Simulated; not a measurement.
The start is a relaxed FeS2 cell shaken by Gaussian noise of σ = 0.08 Å a coordinate. The cell and all atomic positions are relaxed at zero pressure with PBEsol (plane waves to 420 eV, PAW, scalar-relativistic). The first steps use a coarse 4×4×4 k-mesh.

The start:
```
FeS2
1.0
    5.32359     0.00000     0.00000
    0.00000     5.32359     0.00000
    0.00000     0.00000     5.32359
Fe S
4 8
Direct
  0.01580   0.99077   0.00496
  0.50226   0.50673   0.98917
  0.00322   0.53053   0.50921
  0.47230   0.01699   0.48329
  0.38134   0.37789   0.37976
  0.85788   0.10839   0.63136
  0.64885   0.87072   0.09939
  0.11044   0.62109   0.88517
  0.62361   0.60823   0.62379
  0.12697   0.86282   0.36393
  0.39132   0.12403   0.88991
  0.87864   0.38237   0.08391
```

Q: How much energy is released per atom?

A: 0.15 eV/atom.

Q: Does it find its way back to the structure it was made from?

A: The parent structure is recovered, Pa-3 (No. 205).

Q: How do the shortest distances between atoms change?

A: The closest pairs of elements (up to four, under 3.6 Å), start → end: Fe–S 2.04 → 2.22 Å; S–S 2.06 → 2.18 Å; Fe–Fe 3.52 → 3.76 Å.

Q: Is the relaxed structure metallic? Give its gap.

A: 0.24 eV, indirect (valence top at k = (0, 0, 0.4), conduction bottom at Γ) (no spin-orbit coupling).

Final structure:

```cif
data_Fe4S8
_chemical_formula_sum 'Fe4 S8'
_space_group_name_H-M_alt 'Pa-3'
_space_group_IT_number 205
_space_group_name_Hall '-P 2ac 2ab 3'
_cell_length_a 5.32365
_cell_length_b 5.32365
_cell_length_c 5.32365
_cell_angle_alpha 90.000
_cell_angle_beta 90.000
_cell_angle_gamma 90.000
loop_
_atom_site_label
_atom_site_type_symbol
_atom_site_symmetry_multiplicity
_atom_site_Wyckoff_symbol
_atom_site_fract_x
_atom_site_fract_y
_atom_site_fract_z
_atom_site_occupancy
Fe1 Fe 4 a 0.00000 0.00000 0.00000 1
S1 S 8 c 0.38159 0.38159 0.38159 1
```

Final values are on a 5×5×5 k-mesh of the relaxed cell. The relaxed cell holds bonded S–S pairs (2.18 Å). No spin polarisation in the result. A magnetic state may lie lower.
